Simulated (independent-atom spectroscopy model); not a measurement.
Simulated for a thin foil from relativistic binary-encounter-Bethe cross sections with tabulated yields, Coster-Kronig feeding and branching; no absorption or detector response. Only a fixed set of main lines is modelled (Kα, Kβ; from Sc Lℓ, Lη, Lα, Lβ1-4,6,15, Lγ1-3; from Gd Mα and Mβ, which are rough), and Siegbahn partners within 80 eV are merged at their weighted mean. Lines under 0.5 % are left out. Conditions: 100 keV beam, spectrum up to 40 keV.

**Question.** Every element of the compound shows at least one peak. Which elements are present, and in what ratio?

```tsv
energy (keV)	relative intensity
0.525	100.0
1.740	53.9
1.792	0.85
1.836	1.5
2.042	21.8
2.124	9.0
2.196	1.4
3.313	40.1
3.590	4.6
15.691	3.0
15.775	5.8
17.662	1.5
```

In this model the signal per atom, relative to the largest, is 0.509 for the peak at 0.525, 0.823 for the peak at 1.740, 1.00 for the peak at 2.042, 0.918 for the peak at 3.313.

**Answer.** K₂ZrSi₃O₉. Assignments: 0.525 O Kα1,2, 1.740 Si Kα1,2, 1.792 Zr Lℓ, 1.836 Si Kβ1,3, 2.042 Zr Lα1,2, 2.124 Zr Lβ1, 2.196 Zr Lβ3,4, 3.313 K Kα1,2, 3.590 K Kβ1,3, 15.691 Zr Kα2, 15.775 Zr Kα1, 17.662 Zr Kβ1,3. Intensity over signal per atom gives O 100.0/0.509 ≈ 200, Si 53.9/0.823 ≈ 65, Zr 21.8/1.00 ≈ 22, K 40.1/0.918 ≈ 44, in the ratio 9 : 3 : 1 : 2.
